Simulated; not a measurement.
YB2:
```cif
data_B2Y
_chemical_formula_sum 'Y1 B2'
_space_group_name_H-M_alt 'P 1'
_space_group_IT_number 1
_cell_length_a 3.24715
_cell_length_b 3.24715
_cell_length_c 3.79922
_cell_angle_alpha 90.000
_cell_angle_beta 90.000
_cell_angle_gamma 120.000
loop_
_space_group_symop_operation_xyz
  'x, y, z'
loop_
_atom_site_label
_atom_site_type_symbol
_atom_site_fract_x
_atom_site_fract_y
_atom_site_fract_z
_atom_site_occupancy
Y1 Y 0.00000 0.00000 0.00000 1
B1 B 0.33333 0.66667 0.50000 1
B2 B 0.66667 0.33333 0.50000 1
```

Relaxed with LDA.

Problem. Decompose the optical modes at the zone centre into irreducible representations, and say which are infrared and Raman allowed.

Solution. Point group 6/mmm: Γ_opt = A2u + B1g + E1u + E2g. Infrared: A2u, E1u. Raman: E2g.

Problem. Assign frequencies (DFPT, LDA (plane waves, PAW)).

Solution. E1u 360, A2u 376, B1g 609, E2g 627 cm⁻¹.

Subscripts of B labels follow the axes of the standard setting.

Space group P6/mmm. The first step of the workflow began from a Materials Project structure, measured or hypothetical; the Crystallography Open Database files this formula in space group No. 191, but the cells were not matched. Whether it is the stable phase at ambient conditions was not checked. Symmetry was held in the LDA relaxation; of distortions, only those at the zone centre were tested. No spin polarisation was allowed. As this level gives no gap, phonon frequencies hold no LO–TO term and depend on the k-mesh and smearing (Fermi–Dirac, 0.1 eV here).

Potentials: the later of the program's two PAW sets.
